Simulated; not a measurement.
Two runs on Tl2Pd

The geometry is COD entry 1524515, unchecked; take it as a test cell.

First run: DFT, PBE, PAW with the program's default frozen-core files, scalar-relativistic.

Command: `dft run input.yaml --threads 2 --pin off --max-ram 5120MiB --backend cpu --events-out ev --progress --plain --runs-dir out` The run took 13 s on 2 threads of Intel(R) Xeon(R) Processor @ 2.70GHz, with other jobs on the host, peak memory 0.71 GiB.

```yaml
crystal:
  lattice:
    - [-3.356, 3.356, 2.874]
    - [3.356, -3.356, 2.874]
    - [3.356, 3.356, -2.874]
  atoms:
    - { symbol: Tl, position: [0.6656, 0.1656, 0.8312] }
    - { symbol: Tl, position: [0.1656, 0.3344, 0.5] }
    - { symbol: Tl, position: [0.3344, 0.8344, 0.1688] }
    - { symbol: Tl, position: [0.8344, 0.6656, 0.5] }
    - { symbol: Pd, position: [0.25, 0.25, 0.0] }
    - { symbol: Pd, position: [0.75, 0.75, 0.0] }
kpoints:
  mp_grid: { grid: [6, 6, 6] }
scf:
  occupations: { method: fermi_dirac, width: 0.05 }
hamiltonian:
  xc: pbe
  pseudopotentials: { kind: paw }
output:
  forces: true
  stress: true
  eigenvalues: true
  efg: { contact_densities: true }
  write_density: true
  write_potential: true
  elf: true
  volumetric_format: npy
basis:
  ecutwfc: 600
```

Result: converged; pressure 5.88 GPa; largest force 0.120 eV/Å; no gap on the k mesh; 6 SCF iterations.

Spin polarisation is left out, and whether a magnetic state lies lower isn't shown here.

No spin–orbit coupling, which matters for the heavy atoms here.

The input is then changed:

```diff
@@ -11,8 +11,9 @@
     - { symbol: Pd, position: [0.25, 0.25, 0.0] }
     - { symbol: Pd, position: [0.75, 0.75, 0.0] }
+  symmetry: { detect: false }
 kpoints:
   mp_grid: { grid: [6, 6, 6] }
 scf:
-  occupations: { method: fermi_dirac, width: 0.05 }
+  occupations: { method: methfessel_paxton, width: 0.025 }
 hamiltonian:
   xc: pbe
@@ -23,8 +24,4 @@
   eigenvalues: true
   efg: { contact_densities: true }
-  write_density: true
-  write_potential: true
-  elf: true
-  volumetric_format: npy
 basis:
   ecutwfc: 600
```

Q: What does the second run give?

A: It converged; pressure 5.85 GPa; largest force 0.106 eV/Å; no gap on the k mesh; 6 SCF iterations.
